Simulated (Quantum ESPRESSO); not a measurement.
Field gradients of CaMg(HI)$_{2}$ from a PBE PAW density (pw.x of a modified build of Quantum ESPRESSO, JTH datasets) with the all-electron reconstruction of Petrilli and co-workers, 30 Ha, k-mesh 6×6×3 through Γ:

```
CaMgH2I2
1.0
    3.85838     0.00000     0.00000
    0.00000     3.85838     0.00000
    0.00000     0.00000     9.88445
Mg Ca H I
1 1 2 2
Direct
  0.00000   0.50000   0.11082
  0.50000   0.00000   0.88390
  0.50000   0.50000   0.00780
  0.00000   0.00000   0.00780
  0.00000   0.50000   0.71405
  0.50000   0.00000   0.27563
```
The cell was made here from a computed Materials Project entry: one of 2 Ca replaced by Mg, cell and atoms relaxed (PBE without dispersion, pw.x of Quantum ESPRESSO, symmetry kept). The parent is CaHI in P4/nmm; whether this form has been observed was not checked. The swapped cell is a model, not a known phase. Stability against distortions was not tested. The layers lie 4.3 Å apart; this gap hangs on dispersion, and neither it nor the stacking was checked against the measured crystal.

Vzz is the sum of three terms, each taken along its main axis: the smooth valence density, the ions (nucleus and frozen core) with the augmentation charges of all other spheres, and the all-electron minus smooth density in the atom's own sphere. The split hangs on the datasets.  Cores are frozen. Mg, Ca, I had no test against all-electron runs. Spin–orbit coupling is left out, a limit on I.

```tsv
site	smooth valence density	ions and other spheres	own sphere	Vzz (a.u.)
Mg (atom 1)	0.068	-0.061	?	?
Ca (atom 2)	0.131	-0.131	?	?
I1 (atom 5)	0.064	-0.061	?	?
I2 (atom 6)	-0.028	0.023	?	?
```

Q: What belongs in the gaps?

A: 
- Mg (atom 1), own sphere: 0.046
- Mg (atom 1), Vzz (a.u.): 0.052
- Ca (atom 2), own sphere: 0.146
- Ca (atom 2), Vzz (a.u.): 0.146
- I1 (atom 5), own sphere: 0.480
- I1 (atom 5), Vzz (a.u.): 0.484
- I2 (atom 6), own sphere: -0.443
- I2 (atom 6), Vzz (a.u.): -0.448
